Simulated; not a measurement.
SiC with yttrium replacing C: gradients before and after relaxing the atoms

Start: a supercell of SiC (wurtzite type, P6_3mc) built from a COD entry, with all atoms left at the host's positions.

```
Si Y C
1.0
     6.15200    0.00000    0.00000
    -4.61400    7.99168    0.00000
     0.00000    0.00000   10.09600
Si Y C
24 1 23
Direct
  0.16667 0.22222 0.00000
  0.16667 0.22222 0.50000
  0.16667 0.55556 0.00000
  0.16667 0.55556 0.50000
  0.16667 0.88889 0.00000
  0.16667 0.88889 0.50000
  0.66667 0.22222 0.00000
  0.66667 0.22222 0.50000
  0.66667 0.55556 0.00000
  0.66667 0.55556 0.50000
  0.66667 0.88889 0.00000
  0.66667 0.88889 0.50000
  0.33333 0.11111 0.25000
  0.33333 0.11111 0.75000
  0.33333 0.44444 0.25000
  0.33333 0.44444 0.75000
  0.33333 0.77778 0.25000
  0.33333 0.77778 0.75000
  0.83333 0.11111 0.25000
  0.83333 0.11111 0.75000
  0.83333 0.44444 0.25000
  0.83333 0.44444 0.75000
  0.83333 0.77778 0.25000
  0.83333 0.77778 0.75000
  0.16667 0.22222 0.19250
  0.16667 0.22222 0.69250
  0.16667 0.55556 0.19250
  0.16667 0.55556 0.69250
  0.16667 0.88889 0.19250
  0.16667 0.88889 0.69250
  0.66667 0.22222 0.19250
  0.66667 0.22222 0.69250
  0.66667 0.55556 0.19250
  0.66667 0.55556 0.69250
  0.66667 0.88889 0.19250
  0.66667 0.88889 0.69250
  0.33333 0.11111 0.44250
  0.33333 0.11111 0.94250
  0.33333 0.44444 0.44250
  0.33333 0.44444 0.94250
  0.33333 0.77778 0.44250
  0.33333 0.77778 0.94250
  0.83333 0.11111 0.44250
  0.83333 0.11111 0.94250
  0.83333 0.44444 0.44250
  0.83333 0.44444 0.94250
  0.83333 0.77778 0.44250
  0.83333 0.77778 0.94250
```

Atoms are numbered from 1 in the order listed; like atoms form one site, named after its first atom.

Level of theory: DFT, PBE, plane waves and PAW, scalar-relativistic, 420 eV cutoff, Γ-centred 4×3×2 k-points, Fermi–Dirac smearing 0.01 eV, cell charge -1.

The largest force at the start is 15 eV/Å. Relaxing the ions at fixed cell moves them by 1.037 Å at most (atom 1, Si) and 0.272 Å rms.

```json
{"site": "Si1", "atom": "1", "moved (Å)": "1.037", "first shell before": "3 C at 1.87 Å, 1 Y at 1.94 Å", "first shell after": "4 C at 1.85–1.94 Å, 3 Si at 2.43–2.47 Å; also 1 Y at 2.38 Å", "V_zz before (10²¹ V/m²)": "1.58", "η before": "0.03"}
{"site": "Si3", "atom": "3", "moved (Å)": "0.114", "first shell before": "4 C at 1.87–1.94 Å", "first shell after": "4 C at 1.88–1.90 Å", "V_zz before (10²¹ V/m²)": "1.66", "η before": "0.05"}
{"site": "Si7", "atom": "7", "moved (Å)": "0.102", "first shell before": "4 C at 1.87–1.94 Å", "first shell after": "4 C at 1.80–1.94 Å", "V_zz before (10²¹ V/m²)": "1.50", "η before": "0.12"}
{"site": "Si9", "atom": "9", "moved (Å)": "0.073", "first shell before": "4 C at 1.87–1.94 Å", "first shell after": "4 C at 1.87–1.89 Å", "V_zz before (10²¹ V/m²)": "1.55", "η before": "0.11"}
{"site": "Si13", "atom": "13", "moved (Å)": "0.444", "first shell before": "3 C at 1.87–1.94 Å, 1 Y at 1.87 Å", "first shell after": "2 C at 1.87–1.98 Å, 1 Si at 2.28 Å; also 1 Y at 2.52 Å, 1 C at 2.65 Å", "V_zz before (10²¹ V/m²)": "-2.63", "η before": "0.84"}
{"site": "Si14", "atom": "14", "moved (Å)": "0.123", "first shell before": "4 C at 1.87–1.94 Å", "first shell after": "4 C at 1.84–1.97 Å, 1 Si at 2.43 Å; also 1 C at 2.82 Å", "V_zz before (10²¹ V/m²)": "1.68", "η before": "0.05"}
{"site": "Si15", "atom": "15", "moved (Å)": "0.086", "first shell before": "1 Y at 1.87 Å, 3 C at 1.87–1.94 Å", "first shell after": "3 C at 1.93–1.94 Å", "V_zz before (10²¹ V/m²)": "2.00", "η before": "0.61"}
{"site": "Si16", "atom": "16", "moved (Å)": "0.161", "first shell before": "4 C at 1.87–1.94 Å", "first shell after": "4 C at 1.84–1.96 Å, 1 Si at 2.43 Å; also 1 C at 3.02 Å", "V_zz before (10²¹ V/m²)": "1.81", "η before": "0.07"}
{"site": "Si17", "atom": "17", "moved (Å)": "0.117", "first shell before": "4 C at 1.87–1.94 Å", "first shell after": "4 C at 1.82–1.90 Å", "V_zz before (10²¹ V/m²)": "1.36", "η before": "0.91"}
{"site": "Si18", "atom": "18", "moved (Å)": "0.094", "first shell before": "4 C at 1.87–1.94 Å", "first shell after": "4 C at 1.87–1.89 Å", "V_zz before (10²¹ V/m²)": "1.48", "η before": "0.05"}
{"site": "Si19", "atom": "19", "moved (Å)": "0.676", "first shell before": "3 C at 1.87–1.94 Å, 1 Y at 1.87 Å", "first shell after": "3 C at 1.83–1.91 Å, 1 Si at 2.28 Å; also 1 Y at 2.60 Å, 1 Si at 2.62 Å", "V_zz before (10²¹ V/m²)": "-2.49", "η before": "0.49"}
{"site": "Si20", "atom": "20", "moved (Å)": "0.148", "first shell before": "4 C at 1.87–1.94 Å", "first shell after": "4 C at 1.83–1.95 Å, 1 Si at 2.47 Å; also 1 C at 2.86 Å", "V_zz before (10²¹ V/m²)": "1.70", "η before": "0.04"}
{"site": "Si22", "atom": "22", "moved (Å)": "0.076", "first shell before": "4 C at 1.87–1.94 Å", "first shell after": "4 C at 1.85–1.87 Å", "V_zz before (10²¹ V/m²)": "1.59", "η before": "0.13"}
{"site": "Si24", "atom": "24", "moved (Å)": "0.086", "first shell before": "4 C at 1.87–1.94 Å", "first shell after": "4 C at 1.86–1.88 Å", "V_zz before (10²¹ V/m²)": "1.55", "η before": "0.10"}
{"site": "Y", "atom": "25", "moved (Å)": "0.829", "first shell before": "4 Si at 1.87–1.94 Å", "first shell after": "3 Si at 2.38–2.60 Å, 6 C at 2.41–3.03 Å; also 3 Si at 2.63–2.98 Å", "V_zz before (10²¹ V/m²)": "3.83", "η before": "0.94"}
{"site": "C48", "atom": "48", "moved (Å)": "0.019", "first shell before": "4 Si at 1.87–1.94 Å", "first shell after": "4 Si at 1.87–1.89 Å", "V_zz before (10²¹ V/m²)": "0.27", "η before": "0.11"}
```

(1) How do the gradients change?

Answers

(1) 

```tsv
site	atom	V_zz after	η after	change of V_zz
Si1	1	-1.50	0.50	–
Si3	3	-1.76	0.39	-3.42
Si7	7	-2.53	0.89	-4.03
Si9	9	-1.01	0.88	-2.56
Si13	13	-6.10	0.47	–
Si14	14	-3.36	0.73	–
Si15	15	-5.80	0.06	-7.80
Si16	16	-3.71	0.73	–
Si17	17	-2.39	0.29	–
Si18	18	-1.05	0.73	-2.53
Si19	19	4.32	0.86	+6.81
Si20	20	3.23	0.66	–
Si22	22	-1.12	0.27	-2.71
Si24	24	-0.76	0.76	-2.31
Y	25	15.35	0.26	+11.52
C48	48	0.27	0.97	0.00
```

The largest change of V_zz along a kept axis is on Y, from 3.83 to 15.35. Where |V_zz| stays above 0.1 and the axes keep their order, η moves most on C48, from 0.11 to 0.97. On Y, Si9, Si24, Si7, C43 (not all in the table) V_xx and V_yy change places (or their axes turn by over 50°), so the two values of η hide a larger change. V_zz changes sign on Si19 (axis turned by 40°), Si15 (axis turned by 34°), Si3 (axis turned by 18°), Si22 (same axis), Si9 (axis turned by 14°), Si24 (same axis), Si7 (axis turned by 25°), Si18 (axis turned by 12°) and 4 more sites (not all in the table). On Si13, Si16, Si20, Si14, Si1, Si17, Si12, Si6 and 21 more sites (not all in the table) the largest principal value lies along another axis in the second run, so the two V_zz can't be compared directly. The table leaves out 32 of the 48 sites, with |V_zz| up to 6.58; their tensors move by 4.75 at most along any direction. The statements above cover all sites. The host's own positions weren't relaxed first, so part of the change far from the defect can be the host's relaxation.

The run isn't spin-polarised, and a state with spin may lie lower. The defect repeats with the cell of 48 atoms, so it feels its images: sites between two images don't show the values beside a lone defect, and zeros or small values of η there can come from the images' arrangement. C and Si carry a gradient in the pure host already, so the values there aren't the defect's effect alone. A uniform background compensates the cell's charge. The defect cell has no gap above 0.1 eV on its mesh, so the values can hang on the smearing and the k-mesh. Without spin–orbit coupling (the program notes it for Y) the gradients can shift by some per cent, and by up to a factor of two, as the program warns.
Before: Forces reach 0.9 eV/Å even beyond 5.5 Å from the defect, so the host's positions may themselves be off equilibrium. The cell keeps the host's lattice, where the PBE pressure is 16 GPa (in a charged cell this depends on the convention for the mean potential). The neighbours have not yet relaxed around the defect (largest force 15 eV/Å), so the values at and beside it are those of a strained start, not of the defect in a real crystal.
After: The cell keeps the host's lattice, where the PBE pressure is 10 GPa (in a charged cell this depends on the convention for the mean potential).

Of two timed runs behind this (inputs of 48 atoms), the shorter needed 3.6 min of wall time and the longer 29 min, on one thread of Arm Neoverse V1. Launch command: `dft run input.yaml --threads 1 --pin off --max-ram 3072MiB --backend cpu --events-out ev --progress --plain --runs-dir out`. The machines were shared with other jobs. The program was a development build.
